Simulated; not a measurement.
This cell of SiS₂ (space group I-42d) is off equilibrium:

```yaml
crystal:
  lattice:
    - [-2.75119, 2.75119, 4.30181]
    - [2.75119, -2.75119, 4.30181]
    - [2.75119, 2.75119, -4.30181]
  atoms:
    - { symbol: Si, position: [0.75000, 0.25000, 0.50000] }
    - { symbol: Si, position: [0.00000, 0.00000, 0.00000] }
    - { symbol: S, position: [0.06729, 0.09210, 0.40940] }
    - { symbol: S, position: [0.87500, 0.35019, 0.97519] }
    - { symbol: S, position: [0.64981, 0.62500, 0.52481] }
    - { symbol: S, position: [0.37500, 0.89981, 0.02481] }
```

Level of theory: PBEsol (plane waves to 420 eV, PAW, scalar-relativistic). k mesh 7×7×7 (Γ-centred), Fermi-Dirac smearing 0.05 eV. The energy includes the smearing's −TS. Stress and pressure are positive under compression. SiS2 was relaxed with its symmetry unable to fall. This is one of several known forms of SiS2; the measured ambient cells at hand have space group No. 72.

Q: What forces act on the atoms (eV/Å, Cartesian)?

A: 
```
atom      Fx      Fy      Fz
----  ------  ------  ------
Si1    0.141  -0.347   0.011
Si2   -2.453  -2.346   2.094
S3     3.028   3.122  -2.382
S4    -0.316  -0.180   0.305
S5    -0.379  -0.127   0.032
S6    -0.021  -0.123  -0.060
```

Q: What is the stress tensor (GPa)?

A: 
```
    3.3      3.8     -2.9
    3.8      4.4     -2.9
   -2.9     -2.9      3.2
```
The pressure, a third of the trace, is 3.7 GPa.

Q: In it atom 3 sits (-0.181, -0.181, 0.000) Å away from its relaxed site. What is its energy relative to the relaxed cell?

A: 493 meV/cell.

(A displaced cell: forces are minus the slopes of the energy, force constants its curvatures, and phonons follow from these.)
